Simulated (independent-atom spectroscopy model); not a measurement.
X-ray reflectivity of Al / AlN / TiO₂ / Si

Model calculation of the specular X-ray reflectivity by Parratt recursion with Névot-Croce roughness and Henke factors; no beam divergence or background; θ is the grazing angle of incidence, not 2θ. Photon energy 10000 eV; layers from the top.

| layer | density (g/cm³) | thickness (nm) | roughness of its top (nm) |
| --- | --- | --- | --- |
| Al | 2.33 | 15.6 | 0.7 |
| AlN | 2.83 | 14.3 | 0.86 |
| TiO₂ | 3.83 | 11.2 | 0.86 |
| Si | 2.33 | substrate | 0.94 |

```
θ (°)  log₁₀ R
 0.07     0.00
 0.09    -0.01
 0.11    -0.01
 0.13    -0.01
 0.15    -0.02
 0.17    -0.03
 0.19    -0.08
 0.21    -0.65
 0.23    -0.53
 0.25    -1.26
 0.27    -1.50
 0.29    -1.12
 0.31    -1.44
 0.33    -2.59
 0.35    -2.58
 0.37    -2.43
 0.39    -3.01
 0.41    -2.66
 0.43    -2.45
 0.45    -2.82
 0.47    -3.78
 0.49    -2.75
 0.51    -2.52
 0.53    -2.72
 0.55    -3.52
 0.57    -4.12
 0.59    -3.29
 0.61    -3.32
 0.63    -3.79
 0.65    -3.88
 0.67    -3.61
 0.69    -3.73
 0.71    -4.06
 0.73    -3.84
 0.75    -3.64
 0.77    -3.80
 0.79    -4.56
 0.81    -4.94
 0.83    -4.08
 0.85    -3.99
 0.87    -4.32
 0.89    -4.96
 0.91    -4.59
 0.93    -4.37
 0.95    -4.48
 0.97    -4.75
 0.99    -4.80
 1.01    -4.83
 1.03    -5.20
 1.05    -5.64
```

The reflectivity stays below one half from 0.21° on. Away from its ends the grid shows 10 minima deeper than 0.02 in log₁₀ R, and log₁₀ R is -5.6 at 1.05°.
